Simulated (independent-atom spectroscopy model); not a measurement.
**X-ray fluorescence of NaLiSi₂H₄O₇**

Material: NaLiSi₂H₄O₇, density 2.151 g/cm³ (from a DFT-relaxed cell). Simulated primary fluorescence of a thick homogeneous sample (Sherman equation, xraylib cascade cross sections); no secondary enhancement or detector response. Only a fixed set of main lines is modelled (Kα, Kβ; from Sc Lℓ, Lη, Lα, Lβ1-4,6,15, Lγ1-3; from Gd Mα and Mβ, which are rough), and Siegbahn partners within 80 eV are merged at their weighted mean. Lines under 1 keV or 0.3 % are left out.

Conditions: 17.479 keV photons, incidence 45°, take-off 45° from the surface.

```csv
energy (keV),assignment,relative intensity,depth (μm)
1.041,"Na Kα1,2",2.6,1.2
1.740,"Si Kα1,2",100.0,3.6
1.836,"Si Kβ1,3",3.2,4.1
```

The depth is the 1/e sampling depth of each line in this geometry.

Question: How do the shares of the listed intensity compare with the atomic fractions?

Answer: Si: 97.5 % of the intensity, 13.3 % of the atoms; Na: 2.5 % of the intensity, 6.7 % of the atoms. Excitation, fluorescence yield and absorption in the matrix differ from line to line. No peak is listed for Li, H, O (not excited, outside the range or under the cut).
